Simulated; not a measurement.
## Cu₃Te: what symmetry allows forces and stress to be

```
Cu Te
1.0
     3.99213   -0.07893    0.00000
    -0.07893    3.95574    0.00000
     0.00000    0.00000    3.92799
Cu Te
3 1
Direct
  0.00160 0.52495 0.50000
  0.50172 0.01035 0.50000
  0.49728 0.50687 0.00000
  0.99940 0.95783 0.00000
```

These are results of DFT PBEsol, scalar-relativistic, plane waves, PAW, not measurements.

Cutoff 420 eV; k points 10×10×10 on the computed 4-atom cell (Γ-centred); Gaussian smearing, width 0.10 eV; no spin polarisation.

This distorted cell has space group Pm, with 2 operations.

Q: Without a calculation: in which directions can each atom feel a force?

A: A force must be left unchanged by every operation that keeps its atom in place, so it lies in the space that those operations leave fixed. Atoms that the group maps onto each other feel forces of one size.
| atom | site symmetry | operations at the site | equivalent to atom | allowed force (Cartesian) |
| --- | --- | --- | --- | --- |
| Cu1 | m | 2 | 1 | in the plane normal to (0.00, 0.00, 1.00) |
| Cu2 | m | 2 | 2 | in the plane normal to (0.00, 0.00, 1.00) |
| Cu3 | m | 2 | 3 | in the plane normal to (0.00, 0.00, 1.00) |
| Te4 | m | 2 | 4 | in the plane normal to (0.00, 0.00, 1.00) |

That leaves 8 independent force components of 12, tied by 2 conditions that the forces sum to zero, so 6 remain. A relaxation in this cell that keeps the symmetry moves the atoms in these directions alone.

Q: And the stress tensor?

A: It must be invariant under the point group, which leaves 4 independent components: yz, xz vanish.

Q: Do the computed values obey this?

A: Yes. Forces (eV/Å):
```
Cu1 -0.021 -0.566  0.000
Cu2  0.006  0.102  0.000
Cu3 -0.114 -0.362  0.000
Te4  0.128  0.826  0.000
```

Stress (GPa, compression positive, xx yy zz yz xz xy): -5.34 -4.02 -3.79 0.00 0.00 0.35. The program imposes the same operations on density, forces and stress, so this confirms the analysis and is no independent test of the calculation.

Timing: the PBEsol single point behind this (4 atoms in its input) needed 68 s on one thread (processor not recorded). The program was a development build.
